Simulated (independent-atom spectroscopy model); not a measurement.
Simulated: angle-resolved photoelectron peak ratio of a uniform film on a substrate, with effective attenuation lengths from TPP-2M inelastic mean free paths (nominal band gaps) corrected for elastic scattering by the single-scattering albedo, Dirac-Hartree-Slater cross sections, magic-angle geometry in the dipole approximation. Angles are from the surface normal. Film Bi₂Se₃ (6.39 g/cm³) on MgO (3.58 g/cm³), photon energy 5414.7 eV, peaks Bi 3d5/2 (film) and Mg 1s (substrate).

Attenuation lengths: 4.39 nm for the film peak in the film, 6.09 nm for the substrate peak in the film and 7.19 nm in the substrate.

Problem. The model is R = R∞·[1 − exp(−d/(L_f cos θ))]/exp(−d/(L_s cos θ)), with L_f and L_s the lengths of the film and substrate peaks in the film, and R∞ = 1.585 the ratio of the two bulk signals. How thick is the film?

```csv
emission angle (°),film/substrate ratio
0,30.0
10,31.4
20,36.4
30,47.8
40,74.9
45,104
50,158
55,275
```

Solution. d = 18 nm. At normal emission 1 − exp(−d/L_f) = 0.983 and exp(−d/L_s) = 0.0520, which gives R ≈ 30.0.
